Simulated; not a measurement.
Task: Each is relaxed and computed with plane-wave PAW r²SCAN. Which is the only metal?
(A) LaGe2Ru2, I4/mmm (La on 2a, Ge on 4e, Ru on 4d)
(B) Si3Ge, P-4m2 (Si on 2g, Si on 1a, Ge on 1c)
(C) La2O3, La2O3 or Ni2Al3 type
(D) LaSe2, P2_1/c (La on 4e, Se on 4e, Se on 4e)

Result: A, LaGe2Ru2, I4/mmm (La on 2a, Ge on 4e, Ru on 4d). LaGe2Ru2: metal; La2O3: gap 4.23 eV (indirect); LaSe2: gap 0.54 eV (indirect); Si3Ge: gap 0.56 eV (indirect). Typed or built starts, not in the databases checked: Si3Ge, P-4m2 (Si on 2g, Si on 1a, Ge on 1c). Standing as an ambient phase not checked: LaGe2Ru2, I4/mmm (La on 2a, Ge on 4e, Ru on 4d); LaSe2, P2_1/c (La on 4e, Se on 4e, Se on 4e). All cells were relaxed under the symmetry of their starts (and spin orders); stability against distortions was not tested throughout. Rows with no word on spin ran without spin polarisation. Scalar-relativistic: spin–orbit coupling is off unless named, which matters more the heavier the elements.

Potentials: the earlier of the program's two PAW sets. The files were generated under PBE; for other functionals the program regenerates the frozen cores, and for LDA and PBEsol the local potential too.
